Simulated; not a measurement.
The relaxed structure here is a generated cell of VN: the first start was made by a random draw of sites in a space group, and the end was not matched to a known phase here, so it may be hypothetical. Known forms of VN include space group No. 225.

The end point of a relaxation of VN. All values below come from PBE (plane waves to 420 eV, PAW, scalar-relativistic).

```
CELL_PARAMETERS angstrom
     -3.69448     3.69448     2.41226
      3.69448    -3.69448     2.41226
      3.69448     3.69448    -2.41226
ATOMIC_POSITIONS crystal
  N  0.00000 0.74301 0.74301
  N  0.00000 0.25699 0.25699
  N  0.74301 0.00000 0.74301
  N  0.25699 0.00000 0.25699
  V  0.00000 0.50000 0.50000
  V  0.00000 0.00000 0.00000
  V  0.50000 0.00000 0.50000
  V  0.50000 0.50000 0.00000
```

**Question.** Find the space group and the Wyckoff positions (tolerance 0.01 Å).

**Answer.** Space group I4/mmm (No. 139); a = b = 7.3890 Å, c = 4.8245 Å, α = β = γ = 90.00°

```csv
atom,site,symmetry,x,y,z
N,8i,m2m.,0.0000,0.2570,0.0000
V,4c,mmm.,0.0000,0.5000,0.0000
V,2a,4/mmm,0.0000,0.0000,0.0000
V,2b,4/mmm,0.0000,0.0000,0.5000
```

**Question.** Give the shortest distances between elements (the closest pairs, up to four, under 3.6 Å).

**Answer.** N–V 1.80 Å; V–V 2.41 Å; N–N 2.69 Å.

The volume per atom is 16.46 Å³ and the density is 3.28 g/cm³. The band gap is zero (metallic) and the density of states at the Fermi level comes out as about 0.83 states/eV/atom (0.05 eV Fermi–Dirac broadening, 12×12×12 k-mesh). The magnetic moment is net 0.45 μB/atom, ferrimagnetic.

Spin state reached: ferrimagnetic (net 0.45 μB/atom), from parallel starting moments; other spin orders were not run from this start.

The run could not lower the symmetry of its start; a shaken copy of this end point relaxes with PBE to P1 (No. 1), 1.79 eV/atom lower.
